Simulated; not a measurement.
# RbLuS2: reading a single point

```xyz
4
Lattice="4.0956 0.0000 0.0000 -2.0478 3.5469 0.0000 -2.0478 1.1823 7.5610" Properties=species:S:1:pos:R:3 pbc="T T T"
Lu    0.0000    2.3646    3.7805
Rb    0.0000    0.0000    0.0000
S    -2.0478    3.5469    5.3008
S     2.0478    1.1823    2.2602
```

Level: PBE, no spin polarisation; 420 eV; 7×7×7 Γ-centred mesh; tetrahedron occupations; fixed geometry.

- Electronic structure: The gap is 2.38 eV, indirect (the least direct gap found is 3.07 eV).
- Forces: The largest is on S3 (and as large on other atoms): 0.84 eV/Å, components (0.00, 0.00, -0.84). It makes 57° with the line to a nearest neighbour, Lu1 at 2.81 Å.
- Formation energy: -1.79 eV an atom against the elements' usual phases (free molecules for gases, crystals otherwise, with no correction for O₂ or N₂), so it is bound against them; other compounds may still compete. Relaxing would lower it.
- Charges: Bader charges in e: Rb +0.78, Lu +1.95, S -1.37. In the mean Lu gives up most and S takes most.

Origin: a known structure type with other elements, at an estimated volume, so it need not be a known compound. Caveats: empty levels are not fully converged; forces and stress under tetrahedra may miss the slope of the energy.

Time and hardware: the run behind this (4 atoms in its input) needed 45 s (wall time) on one thread (processor not recorded). The program was a development build.
